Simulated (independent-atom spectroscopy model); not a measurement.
## X-ray reflectivity of Co / PbS / TaN / MgO

Model calculation of the specular X-ray reflectivity by Parratt recursion with Névot-Croce roughness and Henke factors; no beam divergence or background; θ is the grazing angle of incidence, not 2θ. Photon energy 10000 eV; layers from the top.

```tsv
layer	density (g/cm³)	thickness (nm)	roughness of its top (nm)
Co	8.36	1.6	0.16
PbS	7.17	10.3	0.53
TaN	12.69	4.38	0.17
MgO	3.58	substrate	0.27
```

(θ (°), log₁₀ R): (0.100, -0.03), (0.150, -0.05), (0.200, -0.07), (0.250, -0.13), (0.300, -0.38), (0.350, -3.49), (0.400, -0.91), (0.450, -1.04), (0.500, -1.89), (0.550, -2.28), (0.600, -1.66), (0.650, -1.77), (0.700, -2.39), (0.750, -3.17), (0.800, -2.56), (0.850, -2.60), (0.900, -2.98), (0.950, -2.89), (1.000, -2.70), (1.050, -2.88), (1.100, -3.76), (1.150, -3.59), (1.200, -2.96), (1.250, -2.91), (1.300, -3.27), (1.350, -4.62), (1.400, -3.84), (1.450, -3.42), (1.500, -3.51), (1.550, -3.97), (1.600, -4.26), (1.650, -4.03), (1.700, -4.17), (1.750, -4.64), (1.800, -4.23), (1.850, -3.92), (1.900, -4.00), (1.950, -4.63), (2.000, -5.38), (2.050, -4.25), (2.100, -4.05), (2.150, -4.26), (2.200, -5.02), (2.250, -5.37), (2.300, -4.65), (2.350, -4.59), (2.400, -4.83), (2.450, -4.96), (2.500, -4.87), (2.550, -5.02)

The reflectivity stays below one half from 0.3° on. Away from its ends the grid shows 11 minima deeper than 0.02 in log₁₀ R, and log₁₀ R is -5.0 at 2.55°.
